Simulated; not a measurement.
Si2W:
```cif
data_Si2W
_chemical_formula_sum 'Si2 W1'
_space_group_name_H-M_alt 'P 1'
_space_group_IT_number 1
_cell_length_a 4.49192
_cell_length_b 4.49192
_cell_length_c 4.49192
_cell_angle_alpha 138.461
_cell_angle_beta 138.461
_cell_angle_gamma 60.198
loop_
_space_group_symop_operation_xyz
  'x, y, z'
loop_
_atom_site_label
_atom_site_type_symbol
_atom_site_fract_x
_atom_site_fract_y
_atom_site_fract_z
_atom_site_occupancy
Si1 Si 0.33469 0.33469 0.00000 1
Si2 Si 0.66531 0.66531 0.00000 1
W1 W 0.00000 0.00000 0.00000 1
```

Relaxed with LDA.

Problem. Which orbitals make up the states near the Fermi level in DFT-LDA with PAW potentials?

Solution. Within 0.5 eV of the Fermi level: W 5d 69 %, Si 3p 22 %, Si 3s 6 %. Projections are on Löwdin-orthogonalised atomic valence shells; empty p or d shells of many metals are not among them.

Problem. Tabulate the density of states.

Solution. States/eV per cell of 3 atoms, in 0.25 eV bins, energy from the Fermi level.

```
E (eV)  total  W 5d  Si 3p  Si 3s
------  -----  ----  -----  -----
-7.85    0.61  0.16   0.22   0.19
-7.60    0.62  0.16   0.25   0.16
-7.35    0.62  0.16   0.28   0.13
-7.10    0.66  0.17   0.32   0.11
-6.85    0.71  0.18   0.37   0.09
-6.60    1.22  0.31   0.74   0.08
-6.35    1.21  0.29   0.76   0.07
-6.10    1.08  0.25   0.68   0.06
-5.85    1.06  0.29   0.62   0.08
-5.60    1.05  0.30   0.59   0.10
-5.35    0.67  0.19   0.32   0.12
-5.10    0.76  0.22   0.36   0.12
-4.85    0.99  0.32   0.45   0.14
-4.60    1.21  0.46   0.48   0.16
-4.35    1.56  0.65   0.57   0.19
-4.10    1.38  0.64   0.47   0.15
-3.85    1.23  0.58   0.42   0.13
-3.60    1.57  0.78   0.52   0.16
-3.35    1.79  0.91   0.61   0.17
-3.10    2.09  1.16   0.70   0.14
-2.85    3.87  2.23   1.34   0.16
-2.60    4.44  2.40   1.69   0.16
-2.35    3.85  1.86   1.70   0.12
-2.10    1.83  0.91   0.76   0.08
-1.85    1.38  0.69   0.58   0.06
-1.60    1.05  0.63   0.33   0.05
-1.35    0.87  0.58   0.22   0.04
-1.10    0.80  0.57   0.17   0.03
-0.85    0.78  0.61   0.13   0.02
-0.60    0.85  0.71   0.10   0.01
-0.35    0.60  0.50   0.08   0.00
-0.10    0.22  0.14   0.07   0.00
0.15     0.24  0.15   0.07   0.01
0.40     0.55  0.28   0.15   0.10
0.65     0.63  0.30   0.19   0.11
0.90     0.75  0.37   0.23   0.11
1.15     0.86  0.42   0.27   0.11
1.40     1.13  0.53   0.34   0.16
1.65     1.41  0.65   0.40   0.21
1.90     1.75  0.80   0.44   0.24
2.15     1.80  0.87   0.46   0.23
2.40     2.52  1.18   0.64   0.39
2.65     2.73  1.33   0.64   0.39
2.90     2.06  0.85   0.56   0.28
3.15     2.05  0.89   0.44   0.20
3.40     1.64  0.55   0.39   0.19
3.65     1.51  0.45   0.40   0.18
3.90     1.57  0.47   0.44   0.20
4.15     2.02  0.66   0.59   0.24
4.40     2.42  0.72   0.74   0.29
4.65     2.45  0.66   0.84   0.30
```

Space group I4/mmm (MoSi2 or CaC2 type). The LDA relaxation kept the symmetry of its start. The run is not spin-polarised. Spin–orbit coupling is left out wherever it is not named.

Potentials: the earlier of the program's two PAW sets. The files were generated under PBE; for other functionals the program regenerates the frozen cores, and for LDA and PBEsol the local potential too.
